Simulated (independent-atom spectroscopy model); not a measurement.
Calculated thin-foil intensities (RBEB ionisation, xraylib yields and rates) for an ideal detector. Only a fixed set of main lines is modelled (Kα, Kβ; from Sc Lℓ, Lη, Lα, Lβ1-4,6,15, Lγ1-3; from Gd Mα and Mβ, which are rough), and Siegbahn partners within 80 eV are merged at their weighted mean. Lines under 0.5 % are left out. Conditions: 200 keV beam, spectrum up to 40 keV.

Problem. Every element of the compound shows at least one peak. Which elements are present, and in what ratio?

```tsv
energy (keV)	relative intensity
0.525	100.0
1.405	65.9
1.449	22.6
2.347	90.7
2.444	46.9
6.151	2.3
6.944	53.9
7.058	0.63
7.745	4.5
7.811	23.6
7.909	0.55
7.939	6.1
8.189	9.1
9.088	4.2
9.184	2.9
9.412	2.6
10.450	5.7
10.551	50.0
11.349	0.52
12.142	0.72
12.307	2.5
12.614	19.2
12.620	10.7
12.794	2.7
14.765	3.9
15.097	0.64
15.216	0.76
```

In this model the signal per atom, relative to the largest, is 0.315 for the peak at 0.525, 0.726 for the peak at 1.405, 1.00 for the peak at 2.347.

Solution. Er₂Pb₂O₇. Assignments: 0.525 O Kα1,2, 1.405 Er Mα1,2, 1.449 Er Mβ, 2.347 Pb Mα1,2, 2.444 Pb Mβ, 6.151 Er Lℓ, 6.944 Er Lα1,2, 7.058 Er Lη, 7.745 Er Lβ4, 7.811 Er Lβ1, 7.909 Er Lβ6, 7.939 Er Lβ3, 8.189 Er Lβ2,15, 9.088 Er Lγ1, 9.184 Pb Lℓ, 9.412 Er Lγ2,3, 10.450 Pb Lα2, 10.551 Pb Lα1, 11.349 Pb Lη, 12.142 Pb Lβ6, 12.307 Pb Lβ4, 12.614 Pb Lβ1, 12.620 Pb Lβ2,15, 12.794 Pb Lβ3, 14.765 Pb Lγ1, 15.097 Pb Lγ2, 15.216 Pb Lγ3. Intensity over signal per atom gives O 100.0/0.315 ≈ 320, Er 65.9/0.726 ≈ 91, Pb 90.7/1.00 ≈ 91, in the ratio 7 : 2 : 2.
